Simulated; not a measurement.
Q: HfGeSe in space group P4/nmm (No. 129; Se on 2c, Ge on 2a, Hf on 2c) is relaxed with PBE in a plane-wave PAW code. What lattice parameters of the conventional cell result?

A: a = 3.728 Å, c = 8.247 Å.

Q: Give the free coordinates with the occupied sites.

A: In one choice of origin and axes:

```csv
atom,site,symmetry,x,y,z
Se,2c,4mm,0.5000,0.0000,0.3802
Ge,2a,-4m2,0.0000,0.0000,0.0000
Hf,2c,4mm,0.0000,0.5000,0.2614
```

Q: Is it a metal or does it have a gap at this level?

A: No gap at this level.

The workflow started from an entry of the Crystallography Open Database (COD). Whether it is the stable phase at ambient conditions was not checked. Symmetry was held in the PBE relaxation; whether a distortion lowers the energy is not shown. No spin polarisation was allowed. Scalar-relativistic: spin–orbit coupling is off unless named, which matters more the heavier the elements.

Potentials: the later of the program's two PAW sets.
